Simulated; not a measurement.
The cell whose phonons are given is a generated cell of Ir: the first start was made by placing the elements on the sites of a structure type, and the end was not matched to a known phase here, so it may be hypothetical. Known forms of Ir include space group No. 225.

Phonons of a relaxed structure of Ir by density-functional perturbation theory (low response-accuracy setting, no LO–TO term) at Γ and zone-boundary points with q components 0 or ½ of the primitive reciprocal vectors. All values below come from PBE (plane waves to 420 eV, PAW, scalar-relativistic). Γ-centred k-mesh 12×12×12, Fermi–Dirac smearing 0.05 eV. The values are rounded to 5 cm⁻¹; in metals and narrow-gap cells they move by 10 % and more with mesh and smearing.

```yaml
crystal:
  lattice:
    - [0.00000, 2.78369, 2.78369]
    - [2.78369, 0.00000, 2.78369]
    - [2.78369, 2.78369, 0.00000]
  atoms:
    - { symbol: Ir, position: [0.75000, 0.75000, 0.75000] }
    - { symbol: Ir, position: [0.50000, 0.50000, 0.50000] }
```

Space group Fd-3m (No. 227), diamond type.

```csv
q,wavenumbers (cm⁻¹; i marks imaginary)
Γ,"0 (×3), 210 (×3)"
"L (½, 0, 0)","35 (×2), 155, 190, 205 (×2)"
"X (½, ½, 0)","25 (×2), 170 (×2), 190 (×2)"
```

**Question.** What do these wavenumbers say about the structure?

**Answer.** No instability shows at these points (nothing beyond 15i cm⁻¹, the threshold used here). Other wavevectors were not sampled, so this does not prove stability.

No spin polarisation in the result.
